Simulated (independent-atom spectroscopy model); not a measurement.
## X-ray reflectivity of WSe₂ / HfN / BaTiO₃ / SiC

Simulated: specular X-ray reflectivity by Parratt recursion with Névot-Croce roughness and Henke factors; no beam divergence or background; θ is the grazing angle of incidence, not 2θ. Photon energy 17479.3 eV; layers from the top.

| layer | density (g/cm³) | thickness (nm) | roughness of its top (nm) |
| --- | --- | --- | --- |
| WSe₂ | 8.48 | 5.08 | 0.84 |
| HfN | 11.88 | 3.27 | 0.73 |
| BaTiO₃ | 5.9 | 4.64 | 0.24 |
| SiC | 3.21 | substrate | 0.34 |

```csv
θ (°),log₁₀ R
0.08,-0.04
0.11,-0.06
0.14,-0.11
0.17,-0.22
0.2,-0.49
0.23,-1.02
0.26,-1.81
0.29,-3.08
0.32,-3.05
0.35,-2.32
0.38,-2.10
0.41,-2.11
0.44,-2.31
0.47,-2.70
0.5,-3.37
0.53,-4.19
0.56,-3.82
0.59,-3.71
0.62,-3.84
0.65,-4.08
0.68,-4.32
0.71,-4.55
0.74,-4.75
0.77,-4.61
0.8,-4.32
0.83,-4.15
0.86,-4.12
0.89,-4.18
0.92,-4.33
0.95,-4.51
0.98,-4.70
1.01,-4.88
1.04,-5.04
1.07,-5.19
1.1,-5.30
1.13,-5.32
1.16,-5.30
1.19,-5.27
1.22,-5.24
1.25,-5.23
1.28,-5.23
1.31,-5.27
1.34,-5.33
1.37,-5.42
1.4,-5.54
1.43,-5.68
1.46,-5.83
1.49,-5.97
1.52,-6.07
1.55,-6.12
1.58,-6.12
1.61,-6.10
1.64,-6.08
1.67,-6.07
1.7,-6.08
1.73,-6.11
1.76,-6.16
1.79,-6.24
1.82,-6.33
1.85,-6.43
```

The reflectivity stays below one half from 0.2° on. Away from its ends the grid shows 5 minima deeper than 0.02 in log₁₀ R, and log₁₀ R is -6.4 at 1.85°.
